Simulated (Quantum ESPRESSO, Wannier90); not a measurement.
# Wannier functions of PbI2 (R-3m)

```
begin unit_cell_cart
ang
   -2.3132999712    4.0067530832    0.0000000000
   -4.6265999423    0.0000000000    0.0000000000
   -2.3132999712    1.3355843611    7.3478570000
end unit_cell_cart
begin atoms_frac
Pb   0.0000000000  0.0000000000  0.0000000000
I    0.2486530000  0.2486530000  0.2540410000
I   -0.2486530000 -0.2486530000 -0.2540410000
end atoms_frac
```

Structure: Materials Project mp-22883, symmetrised, not relaxed again. COD (Crystallography Open Database) has the formula in 4 space groups, this one among them (matched by group alone). Method: PBEsol plane waves in Quantum ESPRESSO 7.5 (PseudoDojo norm-conserving files, 56 Ry, no spin polarisation, no spin-orbit coupling), Bloch states on a 8×8×8 mesh through Γ, Wannier90 4.0.1. Density: 8×8×8 mesh, cold smearing 0.01 Ry. Spin-orbit coupling is left out although heavy elements are present.

A tight-binding model is made by disentanglement and projection with no localisation steps (num_iter = 0), so the 12 orbitals stay atom-like: hydrogen-like Pb: s;p; I: s;p, axes along x, y, z; frozen window up to 3.78 eV relative to the valence-band maximum. It follows pw.x to 0.8 meV rms for states up to 3.3 eV relative to the valence-band maximum. Matrix elements depend on this choice of orbitals and windows.

Task: What are the on-site energies relative to the valence-band maximum, and how fast do the hoppings decay?

Result: 
```csv
atom,orbitals,energy (eV)
Pb1,s,-6.48
Pb1,pz,2.37
Pb1,px py,2.25
I2,s,-11.00
I2,pz,-0.80
I2,px py,-0.77
I3,s,-11.00
I3,pz,-0.80
I3,px py,-0.77
```

| distance of the centres (Å) | largest modulus (eV) |
|---|---|
| 3–4 | 0.97 |
| 4–5 | 0.23 |
| 5–6 | 0.042 |
| 6–7 | 0.12 |
| 7–8 | 0.045 |
| 8–9 | 0.0074 |
| 9–10 | 0.036 |
| 10–11 | 0.015 |
| 11–12 | 0.0055 |
| 12–13 | 0.0041 |
